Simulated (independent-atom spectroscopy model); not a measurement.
X-ray reflectivity of BaTiO₃ / Si

Model calculation of the specular X-ray reflectivity by Parratt recursion with Névot-Croce roughness and Henke factors; no beam divergence or background; θ is the grazing angle of incidence, not 2θ. Photon energy 8047.8 eV; layers from the top.

```csv
layer,density (g/cm³),thickness (nm),roughness of its top (nm)
BaTiO₃,5.36,11,0.56
Si,2.33,substrate,0.95
```

```tsv
θ (°)	log₁₀ R
0.1	-0.03
0.15	-0.05
0.2	-0.08
0.25	-0.20
0.3	-0.36
0.35	-0.63
0.4	-1.04
0.45	-1.62
0.5	-2.29
0.55	-2.34
0.6	-2.20
0.65	-2.21
0.7	-2.36
0.75	-2.63
0.8	-3.00
0.85	-3.37
0.9	-3.43
0.95	-3.32
1	-3.29
1.05	-3.35
1.1	-3.51
1.15	-3.75
1.2	-4.01
1.25	-4.18
1.3	-4.20
1.35	-4.18
1.4	-4.21
1.45	-4.29
1.5	-4.43
1.55	-4.61
1.6	-4.78
1.65	-4.90
1.7	-4.95
1.75	-4.99
1.8	-5.05
1.85	-5.15
1.9	-5.27
1.95	-5.41
2	-5.53
2.05	-5.63
2.1	-5.71
2.15	-5.79
2.2	-5.88
2.25	-5.98
2.3	-6.09
2.35	-6.21
2.4	-6.32
2.45	-6.42
2.5	-6.52
2.55	-6.61
```

The reflectivity stays below one half from 0.3° on. Away from its ends the grid shows 3 minima deeper than 0.02 in log₁₀ R, and log₁₀ R is -6.6 at 2.55°.
